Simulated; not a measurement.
## Energy ranking of LuSi2N structures

Level of theory: DFT PBE, scalar-relativistic, plane waves, PAW. Settings: cutoff 420 eV, Γ-centred meshes spaced at most about 0.3 Å⁻¹, and about 0.25 Å⁻¹ or finer for metals (2π included), Gaussian smearing. No spin polarisation.

Formation energies are uncorrected and refer to the elements' standard structures at the same level (N₂ as a molecule).

Temperature and zero-point effects are left out. The comparison covers the computed candidates alone.

Invented guesses were relaxed alike, and ends that match in structure were merged. ΔE counts from the first row. Coordination counts Lu or Si atoms around N (for each partner element, those within 1.25 times its shortest distance or 1.15 times the sum of covalent radii, where it is the nearest in units of that sum or under 1.3). The ends were matched against large subsets of the Crystallography Open Database and the Materials Project, so a missing match doesn't prove that a structure is unreported.

```json
{"#": "1", "reached from": "AlSiNi2 type (P2_1), changed on relaxing", "type and space group": "Cmc2_1 (No. 36)", "atoms": "8", "Å³/atom": "16.8", "coordination": "N 4", "ΔE (meV/atom)": "0", "gap on mesh (eV)": "0.00", "in databases": "no match"}
{"#": "2", "reached from": "a cell proposed by chemical analogy", "type and space group": "P-3m1 (No. 164)", "atoms": "8", "Å³/atom": "16.6", "coordination": "N 5", "ΔE (meV/atom)": "12", "gap on mesh (eV)": "0.00", "in databases": "no match"}
{"#": "3", "reached from": "a relaxed cell, shaken at random and relaxed again", "type and space group": "Amm2 (No. 38)", "atoms": "4", "Å³/atom": "15.5", "coordination": "N 5", "ΔE (meV/atom)": "27", "gap on mesh (eV)": "0.00", "in databases": "no match"}
{"#": "4", "reached from": "random cell", "type and space group": "P4mm (No. 99)", "atoms": "4", "Å³/atom": "16.3", "coordination": "N 5", "ΔE (meV/atom)": "53", "gap on mesh (eV)": "0.00", "in databases": "no match"}
```

The lowest: Space group Cmc2_1 (No. 36), orthorhombic, a = 3.725 Å, b = 13.005 Å, c = 5.559 Å. Lu has 2 N at 2.33 Å, 2 Si at 2.77–2.79 Å and 4 Si at 2.98–3.09 Å; around Si on its first site lie 2 N at 1.78–1.82 Å, 2 Si at 2.37 Å and 2 Lu at 3.09 Å; around Si on its second site lie 2 Si at 2.37 Å, 2 Lu at 2.77–2.79 Å and 2 Lu at 2.98 Å; N has 2 Si at 1.78–1.82 Å and 2 Lu at 2.33 Å. Its energy over the elements is −0.67 eV/atom. Whether it is stable depends on the other phases of the system, which aren't compared here. An observed structure of this formula, if there is one, may be missing.

```xyz
8
Lattice="1.8623 -6.5027 0.0000 1.8623 6.5027 0.0000 0.0000 0.0000 5.5587" Properties=species:S:1:pos:R:3 pbc="T T T"
Lu    1.8623    4.4259    1.4872
Lu    1.8623   -4.4259    4.2666
Si    1.8623   -0.7946    3.5979
Si    1.8623    0.7946    0.8186
Si    1.8623   -4.4001    1.4768
Si    1.8623    4.4001    4.2562
N     1.8623    0.7088    4.5555
N     1.8623   -0.7088    1.7761
```

The second: Space group P-3m1 (No. 164), trigonal, a = 4.102 Å, c = 9.140 Å. Around Lu lie 1 N at 2.22 Å, 3 N at 2.37 Å, 3 Si at 2.93 Å and 3 Si at 3.27 Å; Si on its first site has 4 Si at 2.33–2.43 Å and 3 Lu at 3.27 Å; around Si on its second site lie 1 N at 1.81 Å, 3 Si at 2.43 Å and 3 Lu at 2.93 Å; around N lie 1 Si at 1.81 Å, 1 Lu at 2.22 Å and 3 Lu at 2.37 Å. Counting Lu or Si atoms around N, the first has N 4 and the second has N 5. The first holds Si–Si chains (shortest 2.37 Å); the second holds Si–Si nets (shortest 2.33 Å). Cells relaxed within their symmetry can be saddle points.

Space group P-3m1 (No. 164). a = 4.102 Å, b = 4.102 Å, c = 9.140 Å, α = 90.00°, β = 90.00°, γ = 120.00°
| atom | site | symmetry | x | y | z |
| --- | --- | --- | --- | --- | --- |
| Lu | 2d | 3m. | 0.6667 | 0.3333 | 0.3741 |
| Si | 2c | 3m. | 0.0000 | 0.0000 | 0.8725 |
| Si | 2d | 3m. | 0.6667 | 0.3333 | 0.8154 |
| N | 2d | 3m. | 0.3333 | 0.6667 | 0.3832 |

Some types were kept out of the candidates beforehand, so the set may lack a known form.
